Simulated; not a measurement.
CaO:
```yaml
crystal:
  lattice:
    - [3.98094, 0.00000, 0.00000]
    - [-1.99047, 3.44760, 0.00000]
    - [0.00000, 0.00000, 4.77007]
  atoms:
    - { symbol: Ca, position: [0.33333, 0.66667, 0.75000] }
    - { symbol: O, position: [0.66667, 0.33333, 0.75000] }
    - { symbol: Ca, position: [0.66667, 0.33333, 0.25000] }
    - { symbol: O, position: [0.33333, 0.66667, 0.25000] }
```

Relaxed with r²SCAN.

Task: Give charges and volumes of the independent atoms from Bader basins, with the unnamed program at the r²SCAN level (PAW).

Result: 

```
atom  Bader charge (e)  Bader volume (Å³)
----  ----------------  -----------------
Ca1              +1.52               12.9
O2               -1.52               19.8
```

Space group P6_3/mmc. The start of the workflow was typed in or built on a structure type; the Crystallography Open Database copy checked does not list it. It is not the phase usual at ambient conditions (space group No. 225). The cell was relaxed with r²SCAN under the symmetry of its start; its stability against distortions is not shown here.

Potentials: the later of the program's two PAW sets.
